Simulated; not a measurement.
KMgH3:
```
CELL_PARAMETERS angstrom
      3.97639     0.00000     0.00000
      0.00000     3.97639     0.00000
      0.00000     0.00000     3.97639
ATOMIC_POSITIONS crystal
  K  0.00000 0.00000 0.00000
  Mg 0.50000 0.50000 0.50000
  H  0.50000 0.00000 0.50000
  H  0.00000 0.50000 0.50000
  H  0.50000 0.50000 0.00000
```

Relaxed with PBEsol. Special points in fractions of this cell's reciprocal vectors: Γ (0.000, 0.000, 0.000); X (0.000, 0.500, 0.000); M (0.500, 0.500, 0.000); R (0.500, 0.500, 0.500).

Q: List the band energies nearest the valence-band maximum at these points for plane-wave PAW PBEsol.

A: In eV from the valence-band maximum; about four levels below and three above (degenerate sets whole), none deeper than 8.9 eV; points with the same levels are listed once.

```
k              below                above
-  -----------------  -------------------
Γ  -5.68 -0.50 -0.50       5.75 5.75 5.75
X   -3.92 -2.90 0.00       5.27 5.27 5.72
M  -3.03 -1.99 -1.99  3.44 6.36 6.79 6.79
R  -2.19 -2.19 -2.19  2.36 5.58 5.58 5.58
```

Space group Pm-3m (cubic perovskite). The first step of the workflow began from a Materials Project structure, measured or hypothetical; the Crystallography Open Database files this formula in space group No. 221, but the cells were not matched. Its standing as an ambient phase is unchecked. Symmetry was held in the PBEsol relaxation; whether a distortion lowers the energy is not shown.

Potentials: the later of the program's two PAW sets.
